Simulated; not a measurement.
### Question
Each is relaxed and computed with an electronic-structure code at the r²SCAN level (PAW). Which is the only metal?
A) Co2Si, Pnma (Co on 4c, Co on 4c, Si on 4c)
B) SiC, P6_422 (Si on 3c, C on 3d)
C) Cs3CoF6, Fm-3m (Cs on 8c, Cs on 4b, Co on 4a, F on 24e)
D) Si3N4, Fd-3m (Si on 16c, Si on 8b, N on 32e)

### Answer
A, Co2Si, Pnma (Co on 4c, Co on 4c, Si on 4c). Co2Si: metal; SiC: gap 1.18 eV (indirect); Cs3CoF6: gap 2.71 eV (run without spin, so for low-spin Co(III); octahedral CoF6 with Co(III) is in fact high-spin, and that state's gap will differ); Si3N4: gap 4.03 eV. Spin orders computed, not proven ground states: Co2Si, Pnma (Co on 4c, Co on 4c, Si on 4c) ferromagnetic. Typed or built starts, not in the databases checked: SiC, P6_422 (Si on 3c, C on 3d). Not the usual ambient phase: Si3N4, Fd-3m (the high-pressure spinel); SiC, P6_422 (Si on 3c, C on 3d). Standing as an ambient phase not checked: Cs3CoF6, Fm-3m (Cs on 8c, Cs on 4b, Co on 4a, F on 24e). All cells were relaxed under the symmetry of their starts (and spin orders); stability against distortions was not tested throughout. Rows with no word on spin ran without spin polarisation. Scalar-relativistic: spin–orbit coupling is off unless named, which matters more the heavier the elements.

Potentials: the later of the program's two PAW sets.
